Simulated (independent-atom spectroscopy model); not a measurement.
**X-ray reflectivity of GaAs / Si**

Simulated: specular X-ray reflectivity by Parratt recursion with Névot-Croce roughness and Henke factors; no beam divergence or background; θ is the grazing angle of incidence, not 2θ. Photon energy 10000 eV; layers from the top.

| layer | density (g/cm³) | thickness (nm) | roughness of its top (nm) |
| --- | --- | --- | --- |
| GaAs | 4.87 | 3.59 | 0.71 |
| Si | 2.33 | substrate | 0.86 |

| θ (°) | log₁₀ R |
| --- | --- |
| 0.1 | -0.01 |
| 0.15 | -0.02 |
| 0.2 | -0.60 |
| 0.25 | -1.06 |
| 0.3 | -1.37 |
| 0.35 | -1.62 |
| 0.4 | -1.85 |
| 0.45 | -2.07 |
| 0.5 | -2.29 |
| 0.55 | -2.50 |
| 0.6 | -2.73 |
| 0.65 | -2.96 |
| 0.7 | -3.20 |
| 0.75 | -3.45 |
| 0.8 | -3.71 |
| 0.85 | -3.98 |
| 0.9 | -4.24 |
| 0.95 | -4.48 |
| 1 | -4.67 |
| 1.05 | -4.81 |
| 1.1 | -4.91 |
| 1.15 | -4.98 |
| 1.2 | -5.06 |
| 1.25 | -5.14 |
| 1.3 | -5.24 |
| 1.35 | -5.36 |
| 1.4 | -5.49 |
| 1.45 | -5.64 |
| 1.5 | -5.80 |
| 1.55 | -5.97 |
| 1.6 | -6.16 |
| 1.65 | -6.35 |
| 1.7 | -6.56 |
| 1.75 | -6.77 |
| 1.8 | -6.97 |
| 1.85 | -7.18 |
| 1.9 | -7.37 |
| 1.95 | -7.56 |
| 2 | -7.74 |
| 2.05 | -7.91 |
| 2.1 | -8.07 |
| 2.15 | -8.24 |
| 2.2 | -8.40 |
| 2.25 | -8.58 |
| 2.3 | -8.76 |
| 2.35 | -8.94 |

The reflectivity stays below one half from 0.2° on. Away from its ends the grid shows no minima deeper than 0.02 in log₁₀ R, and log₁₀ R is -8.9 at 2.35°.
